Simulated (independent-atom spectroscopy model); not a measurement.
Simulated: specular X-ray reflectivity by Parratt recursion with Névot-Croce roughness and Henke factors; no beam divergence or background; θ is the grazing angle of incidence, not 2θ. Photon energy 17479.3 eV (λ = 0.7093 Å).

Q: A film of GaN lies on MgO (density 3.58 g/cm³, roughness 0.23 nm). What thickness, density and surface roughness give this curve?

```
θ (°)  log₁₀ R
 0.08    -0.02
 0.11    -0.04
 0.14    -0.17
 0.17    -0.66
  0.2    -1.71
 0.23    -1.66
 0.26    -1.78
 0.29    -2.31
 0.32    -2.71
 0.35    -2.49
 0.38    -2.57
 0.41    -2.98
 0.44    -3.39
 0.47    -3.14
  0.5    -3.10
 0.53    -3.39
 0.56    -3.88
 0.59    -3.72
 0.62    -3.55
 0.65    -3.71
 0.68    -4.17
 0.71    -4.29
 0.74    -4.00
 0.77    -4.00
  0.8    -4.34
 0.83    -4.76
 0.86    -4.47
 0.89    -4.32
 0.92    -4.50
 0.95    -5.00
 0.98    -4.99
 1.01    -4.68
 1.04    -4.71
 1.07    -5.08
  1.1    -5.48
 1.13    -5.11
 1.16    -4.97
 1.19    -5.17
 1.22    -5.71
 1.25    -5.63
 1.28    -5.29
 1.31    -5.33
 1.34    -5.73
 1.37    -6.17
  1.4    -5.71
 1.43    -5.56
 1.46    -5.78
 1.49    -6.40
 1.52    -6.25
 1.55    -5.88
```

A: The curve was made with thickness 15 nm, density 5.56 g/cm³ and roughness 0.3 nm. In a fit the fringe spacing fixes the thickness, the fringe contrast, and the critical angle where the film's is the higher one, the density, and the decay at high angle the roughness. Three successive clear minima on this grid, from 1.22° to 1.49°, give λ/(2Δsin θ) ≈ 15 nm without a refraction correction.
